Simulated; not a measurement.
The relaxed structure here is a generated cell of Ta2Ge: the first start was made by placing the elements on the sites of a structure type, and the end was not matched to a known phase here, so it may be hypothetical.

One stationary structure of Ta$_{2}$Ge. Space group Pnma (No. 62), AFLOW prototype A2B_oP12_62_2c_c (C23, as in PbCl2). The numbers are results of r2SCAN (plane waves to 500 eV, PAW, scalar-relativistic), not measurements.

Space group Pnma (No. 62); a = 6.8012 Å, b = 3.5240 Å, c = 8.4420 Å, α = β = γ = 90.00°

| atom | site | symmetry | x | y | z |
|---|---|---|---|---|---|
| Ge | 4c | .m. | 0.2491 | 0.2500 | 0.8586 |
| Ta | 4c | .m. | 0.1393 | 0.2500 | 0.5630 |
| Ta | 4c | .m. | 0.0445 | 0.2500 | 0.1693 |

* **Volume per atom**: 16.86 Å³
* **Band gap**: zero (metallic)
* **Density of states at the Fermi level**: about 0.34 states/eV/atom (0.05 eV Fermi–Dirac broadening, 6×11×5 k-mesh)
* **Shortest distances**: Ge–Ta 2.58 Å; Ta–Ta 2.80 Å; Ge–Ge 3.52 Å
* **k-mesh**: 6×11×5

Band energies at high-symmetry points (eV from the Fermi level; labels of this space group; no spin-orbit coupling), from −5 eV up to 2.6 eV:

| point | energies |
|---|---|
| Γ | -4.66 -4.21 -4.02 -3.53 -3.50 -3.21 -2.85 -2.80 -2.68 -2.48 -2.15 -2.03 -1.91 -1.74 -0.85 -0.81 -0.47 -0.37 -0.34 0.20 0.31 0.54 0.60 0.61 0.62 0.93 0.93 1.29 1.59 1.82 2.37 2.50 |
| X | -4.58 -4.58 -3.62 -3.62 -3.07 -3.07 -2.93 -2.93 -2.09 -2.09 -1.93 -1.93 -1.29 -1.29 -1.16 -1.16 -1.08 -1.08 -0.59 -0.59 0.54 0.54 0.83 0.83 1.07 1.07 1.68 1.68 1.73 1.73 2.17 2.17 |
| S | -3.98 -3.98 -3.98 -3.98 -3.75 -3.75 -3.75 -3.75 -2.53 -2.53 -2.53 -2.53 -2.28 -2.28 -2.28 -2.28 -1.66 -1.66 -1.66 -1.66 1.57 1.57 1.57 1.57 2.54 2.54 2.54 2.54 |
| Y | -4.66 -4.66 -4.02 -4.02 -3.67 -3.67 -3.50 -3.50 -2.55 -2.55 -2.53 -2.53 -2.17 -2.17 -1.84 -1.84 -1.56 -1.56 -1.16 -1.16 0.66 0.66 1.39 1.39 1.70 1.70 2.17 2.17 |
| Z | -3.51 -3.51 -3.08 -3.08 -2.86 -2.86 -2.65 -2.65 -2.23 -2.23 -1.55 -1.55 -1.08 -1.08 -0.87 -0.87 -0.27 -0.27 0.15 0.15 0.92 0.92 1.55 1.55 1.68 1.68 2.01 2.01 2.30 2.30 |
| U | -4.48 -4.48 -3.55 -3.55 -2.77 -2.77 -2.76 -2.76 -2.39 -2.39 -2.30 -2.30 -1.54 -1.54 -1.09 -1.09 -1.09 -1.09 -0.47 -0.47 0.69 0.69 1.16 1.16 1.28 1.28 1.40 1.40 1.60 1.60 2.39 2.39 2.41 2.41 |
| R | -4.23 -4.23 -4.23 -4.23 -3.87 -3.87 -3.87 -3.87 -2.34 -2.34 -2.34 -2.34 -1.96 -1.96 -1.96 -1.96 -1.62 -1.62 -1.62 -1.62 1.32 1.32 1.32 1.32 |
| T | -4.96 -4.96 -4.35 -4.35 -3.75 -3.75 -3.58 -3.58 -2.49 -2.49 -2.46 -2.46 -1.71 -1.71 -1.69 -1.69 -1.19 -1.19 -0.52 -0.52 -0.45 -0.45 0.12 0.12 |

No spin polarisation in the result.

The run could not lose the symmetry of its start, so the end can be a saddle point.
